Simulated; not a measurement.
Level of theory: DFT, PBEsol, scalar-relativistic, collinear spin; plane waves to 420 eV with PAW datasets, 10×10×8 k-mesh, Gaussian smearing of 0.05 eV. The datasets are the program's generated set soft_2.

The calculation on XAl, where X is one element, gave:

```yaml
Space_group: Cmcm (No. 63)
Conventional_cell: a = 3.347 Å, b = 11.875 Å, c = 4.587 Å, α = 90.00°, β = 90.00°, γ = 90.00°
Volume: 22.79 Å³/atom
Band_gap: zero (metallic)
Density_of_states_at_the_Fermi_level: 1.0 states/(eV·atom)
Magnetic_state: ferromagnetic (the only order tried)
Site_spin_moments: X 6.76 μB
Spin_moment_of_the_cell: 14.34 μB
f_electrons_orthogonalised_atomic_orbitals: X 7.17
```

Sites: X on 4c, Al on 4c.

Task: Which element is X?
A. Pa
B. Cm
C. Th
D. Ac

Result: B. X is Cm, so the compound is CmAl.

The cell came from substitution into a structure type; no database entry of this phase was matched, which doesn't show that none exists.

Without a U the 5f levels of Cm lie too near the Fermi level, so their share of the states there, and what hangs on it, is overstated. Scalar-relativistic only: spin–orbit splittings of the heavy atoms' levels are missing. The run wasn't fully tested for a lower electronic state. The program found that the saved state from which it went on wasn't the lowest. Site moments are of spin, integrated over atomic spheres. No antiparallel order was tried.

Timing: the run behind this (4 atoms in its input, 2 SCF iterations) took 21 s of wall time on 4 threads (processor not recorded). The program was a development build.
